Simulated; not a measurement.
Si₃P₄ in space group Fd-3m (No. 227; Si on 16c, Si on 8b, P on 32e) at seven volumes, the unnamed program at the PBE level (PAW), atoms relaxed at each in a fixed cubic cell. One row is withheld.

```
V (Å³/atom)  P (GPa)
-----------  -------
15.755         11.82
16.274          7.19
16.794          3.27
17.313         -0.01
17.832         -2.78
18.352             ?
18.871         -7.02
```

Question: Fit the shown pressures and predict the withheld one.

Answer: Third-order Birch–Murnaghan: P = (3/2)B₀(x^(7/2) − x^(5/2))[1 + (3/4)(B′ − 4)(x − 1)] with x = (V₀/V)^(2/3). Least squares on the six rows gives V₀ = 17.311 Å³/atom, B₀ = 100.1 GPa, B′ = 4.80. At V = 18.352, x = 0.9618 and P = -5.08 GPa. The run itself gave -5.09 GPa.

The start of the workflow was typed in or built on a structure type; neither database checked (COD, Materials Project) lists it. Whether it is the stable phase at ambient conditions was not checked. Symmetry was held in the PBE relaxation; its stability against distortions is not shown here.

Potentials: the earlier of the program's two PAW sets.
